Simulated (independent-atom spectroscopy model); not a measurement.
# X-ray reflectivity of LiNbO₃ / TiN / GaAs

Calculated: specular X-ray reflectivity by Parratt recursion with Névot-Croce roughness and Henke factors; no beam divergence or background; θ is the grazing angle of incidence, not 2θ. Photon energy 8047.8 eV; layers from the top.

```csv
layer,density (g/cm³),thickness (nm),roughness of its top (nm)
LiNbO₃,4.3,1.81,0.6
TiN,5.21,5.23,0.31
GaAs,5.32,substrate,0.54
```

```tsv
θ (°)	log₁₀ R
0.1	-0.01
0.15	-0.02
0.2	-0.04
0.25	-0.06
0.3	-0.14
0.35	-0.82
0.4	-1.20
0.45	-1.50
0.5	-1.78
0.55	-2.05
0.6	-2.31
0.65	-2.57
0.7	-2.82
0.75	-3.04
0.8	-3.22
0.85	-3.36
0.9	-3.48
0.95	-3.59
1	-3.71
1.05	-3.86
1.1	-4.03
1.15	-4.23
1.2	-4.47
1.25	-4.72
1.3	-4.94
1.35	-5.07
1.4	-5.09
1.45	-5.06
1.5	-5.04
1.55	-5.05
1.6	-5.09
1.65	-5.16
1.7	-5.25
1.75	-5.34
1.8	-5.44
1.85	-5.51
1.9	-5.55
1.95	-5.57
2	-5.57
2.05	-5.58
```

The reflectivity stays below one half from 0.35° on. Away from its ends the grid shows 1 minimum deeper than 0.02 in log₁₀ R, and log₁₀ R is -5.6 at 2.05°.
